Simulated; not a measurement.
Consider the following.

AlAs (zinc blende)

```cif
data_Al4As4
_chemical_formula_sum 'As4 Al4'
_space_group_name_H-M_alt 'F-43m'
_space_group_IT_number 216
_space_group_name_Hall 'F -4 2 3'
_cell_length_a 5.67651
_cell_length_b 5.67651
_cell_length_c 5.67651
_cell_angle_alpha 90.000
_cell_angle_beta 90.000
_cell_angle_gamma 90.000
loop_
_atom_site_label
_atom_site_type_symbol
_atom_site_symmetry_multiplicity
_atom_site_Wyckoff_symbol
_atom_site_fract_x
_atom_site_fract_y
_atom_site_fract_z
_atom_site_occupancy
As1 As 4 c 0.25000 0.25000 0.25000 1
Al1 Al 4 a 0.00000 0.00000 0.00000 1
```
(The calculation used a cell of 2 atoms; values per cell refer to that cell.)

Equation-of-state scan: isotropic scaling of the cell above, V₀ being its volume. Symmetry pins the atoms to their sites.

All values below come from r2SCAN (plane waves to 500 eV, PAW, scalar-relativistic). k mesh 10×10×10 (Γ-centred), Fermi-Dirac smearing 0.05 eV. The energy includes the smearing's −TS. Compression counts positive. AlAs was relaxed with its symmetry unable to fall. The PAW data are the program's earlier set. The zero of ΔE is the relaxed starting cell.

The scan covers V/V₀ from 0.900 to 1.100 in 13 points.

Problem. What pressure does the cell carry at V/V₀ = 0.900?

Solution. 9.96 GPa.

Problem. What is ΔE at V/V₀ = 0.900?

Solution. 65.0 meV/atom.

Problem. What is ΔE at V/V₀ = 1.100?

Solution. 45.9 meV/atom.

(A scan under strain: stresses follow from slopes of the energy per volume, elastic moduli from its curvatures.)
